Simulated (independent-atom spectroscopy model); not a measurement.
Computed as the mass-weighted sum of elemental attenuation coefficients from the Elam tables. Densities come from database cells, mostly DFT-relaxed, and some compounds are hypothetical. Photon energy 40 keV.

Problem. Order these materials by narrow-beam half-value layer (mm), smallest first.
A. Pr₂Ga₁₂Ni (6.815 g/cm³)
B. YbFe₂Ge₂ (8.807 g/cm³)
C. La₅Ir₂ (8.355 g/cm³)
D. Pr₅AgSe₈ (6.61 g/cm³)
E. Cs₃TlO₃ (5.935 g/cm³)
F. LaPt₂ (14.96 g/cm³)

Solution. F (0.0291), C (0.0398), E (0.0617), B (0.118), D (0.147), A (0.181).
